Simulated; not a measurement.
Ca(MgBi)$_{2}$ (space group P-3m1)

```yaml
crystal:
  lattice:
    - [4.73465, 0.00000, 0.00000]
    - [-2.36733, 4.10033, 0.00000]
    - [0.00000, 0.00000, 7.59767]
  atoms:
    - { symbol: Ca, position: [0.00000, 0.00000, 0.00000] }
    - { symbol: Mg, position: [0.66667, 0.33333, 0.37108] }
    - { symbol: Mg, position: [0.33333, 0.66667, 0.62892] }
    - { symbol: Bi, position: [0.33333, 0.66667, 0.23711] }
    - { symbol: Bi, position: [0.66667, 0.33333, 0.76289] }
```

In this cell atom 1 (Ca, nearest neighbour Bi at 3.274 Å; its periodic images, 4.7 Å or more away, move with it) is moved by s towards the nearest neighbour, unit vector (0.723, -0.417, 0.550); all other atoms and the cell stay fixed.

These are PBEsol (plane waves to 420 eV, PAW, scalar-relativistic) values and carry that method's errors. k mesh 9×9×5 (Γ-centred), Fermi-Dirac smearing 0.05 eV. Energies are smeared free energies. Left out: 2 of 11 points, with atoms too close for the PAW data. F∥ is the force on the atom along that direction. F⊥ is the part of the force across the line. Ca(MgBi)2 was relaxed with its symmetry unable to fall. Spin-orbit coupling is left out, though Bi is heavy. ΔE is measured from the undisplaced structure.

```csv
s (Å),F∥ (eV/Å),ΔE (eV/cell),|F⊥| (eV/Å)
-0.784,[?],1.491,0.492
-0.588,2.970,0.675,0.372
-0.392,[?],[?],0.247
-0.196,0.601,0.057,0.122
0.000,0.000,0.000,0.000
0.196,-0.601,0.057,0.122
0.392,[?],[?],0.247
0.588,-2.970,0.675,0.372
0.784,[?],1.491,0.492
```

Question: What belongs in the gaps?

Answer: 
- -0.784, F∥ (eV/Å): 5.607
- -0.392, F∥ (eV/Å): 1.475
- -0.392, ΔE (eV/cell): 0.253
- 0.392, F∥ (eV/Å): -1.475
- 0.392, ΔE (eV/cell): 0.253
- 0.784, F∥ (eV/Å): -5.607

(For displaced atoms, the force is minus the slope of the energy, and its curvature is a force constant, which sets phonon frequencies.)
